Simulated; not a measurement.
ZnS (wurtzite, P6_3mc) at seven volumes, plane-wave PAW LDA, shape and atoms relaxed at each. One row is withheld.

```json
[
 {"V (Å³/atom)": "16.912", "P (GPa)": "?", "gap on the k-mesh (eV)": "?"},
 {"V (Å³/atom)": "17.470", "P (GPa)": "6.09", "gap on the k-mesh (eV)": "2.47"},
 {"V (Å³/atom)": "18.027", "P (GPa)": "2.80", "gap on the k-mesh (eV)": "2.33"},
 {"V (Å³/atom)": "18.585", "P (GPa)": "0.00", "gap on the k-mesh (eV)": "2.19"},
 {"V (Å³/atom)": "19.143", "P (GPa)": "-2.39", "gap on the k-mesh (eV)": "2.05"},
 {"V (Å³/atom)": "19.700", "P (GPa)": "-4.41", "gap on the k-mesh (eV)": "1.92"},
 {"V (Å³/atom)": "20.258", "P (GPa)": "-6.12", "gap on the k-mesh (eV)": "1.80"}
]
```

Problem. Fit the shown pressures and predict the withheld one.

Solution. Third-order Birch–Murnaghan: P = (3/2)B₀(x^(7/2) − x^(5/2))[1 + (3/4)(B′ − 4)(x − 1)] with x = (V₀/V)^(2/3). Least squares on the six rows gives V₀ = 18.584 Å³/atom, B₀ = 85.93 GPa, B′ = 4.43. At V = 16.912, x = 1.0649 and P = 9.99 GPa. The run itself gave 9.98 GPa.

Problem. Do the same for the gap.

Solution. A parabola in y = ln(V/V₀) gives E_g = 2.19 + (-4.6)y + (1)y² eV; at y = -0.0943 that is 2.62 eV. The run gave 2.61 eV.

The LDA relaxation kept the symmetry of its start.

Potentials: the earlier of the program's two PAW sets. The files were generated under PBE; for other functionals the program regenerates the frozen cores, and for LDA and PBEsol the local potential too.
